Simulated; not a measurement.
K$_{3}$MnCrO$_{8}$ in space group R3m (No. 160; Pearson symbol hR13), DFT-r²SCAN with PAW potentials, all energies at zero smearing, with the estimated change up to a 700 eV cutoff added, with one set of potentials and settings (totals compare only within such a set). Cell of 13 atoms (3 K, 1 Mn, 1 Cr, 8 O): -16466.518 eV.

```json
[
 {"element": "K", "reference phase": "Im-3m, 1 atoms in the cell", "E (eV/atom)": "-1542.4813"},
 {"element": "Mn", "reference phase": "Cmcm, 4 atoms in the cell, spin-polarised", "E (eV/atom)": "-3904.0010"},
 {"element": "Cr", "reference phase": "Im-3m, 2 atoms in the cell, spin-polarised", "E (eV/atom)": "-3382.7158"},
 {"element": "O", "reference phase": "C2/m, 4 atoms in the cell, spin-polarised", "E (eV/atom)": "-566.0281"}
]
```

Formation energy per atom, worked out: (-16466.518 − 3×(-1542.4813) − 1×(-3904.0010) − 1×(-3382.7158) − 8×(-566.0281))/13 = -1.856 eV/atom (-179 kJ per mol of atoms), at 0 K, without zero-point energy or fitted corrections.

The first step of the workflow began from a Materials Project structure, measured or hypothetical; the Crystallography Open Database copy checked does not list it. Its standing as an ambient phase is unchecked. Symmetry was held in the r²SCAN relaxation; whether a distortion lowers the energy is not shown. No spin polarisation was allowed. No Hubbard U is applied. The references are the lowest solids computed at this level, not always the standard phases (solids in place of the gases). The manganese reference at this level is an antiferromagnetic Cmcm phase, not α-Mn (plain r²SCAN puts it about 0.13 eV/atom below the α-Mn state found).

Potentials: the later of the program's two PAW sets.
